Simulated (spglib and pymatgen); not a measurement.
# SiNi2 in P6₃/mmc

Space group P6₃/mmc (No. 194); a = b = 3.8726 Å, c = 4.9162 Å, α = β = 90.00°, γ = 120.00°

```tsv
atom	site	symmetry	x	y	z
Si	2d	-6m2	0.6667	0.3333	0.2500
Ni	2c	-6m2	0.3333	0.6667	0.2500
Ni	2a	-3m.	0.0000	0.0000	0.0000
```

In a 2×2×2 supercell of the conventional cell, repeated periodically, the Si atom at (0.6667, 0.3333, 0.2500) of the first cell is removed; no atom relaxes.

Task: Give the symmetry of the changed crystal and its independent sites.

Result: Hexagonal, point group -6m2 (order 12, from 24), Pearson symbol hP47. Geometry alone; nothing is said of energy. Sites in one of the equivalent settings:

Space group P-6m2 (No. 187); a = b = 7.745 Å, c = 9.832 Å, α = β = 90.00°, γ = 120.00°

```csv
atom,site,symmetry,x,y,z
Si,1b,-6m2,0.0000,0.0000,0.5000
Si,3j,mm2,0.0000,0.5000,0.0000
Si,3k,mm2,0.5000,0.5000,0.5000
Si,6n,.m.,0.3333,0.1667,0.2500
Si,2h,3m.,0.3333,0.6667,0.2500
Ni,3j,mm2,0.3333,0.1667,0.0000
Ni,3k,mm2,0.3333,0.1667,0.5000
Ni,1c,-6m2,0.3333,0.6667,0.0000
Ni,1d,-6m2,0.3333,0.6667,0.5000
Ni,2g,3m.,0.0000,0.0000,0.2500
Ni,6n,.m.,0.5000,0.5000,0.2500
Ni,6n,.m.,0.1667,0.3333,0.1250
Ni,6n,.m.,0.1667,0.3333,0.3750
Ni,2i,3m.,0.6667,0.3333,0.1250
Ni,2i,3m.,0.6667,0.3333,0.3750
```

Structure: Materials Project mp-507, relaxed with DFT. Worked out with spglib and pymatgen to 0.01 Å.
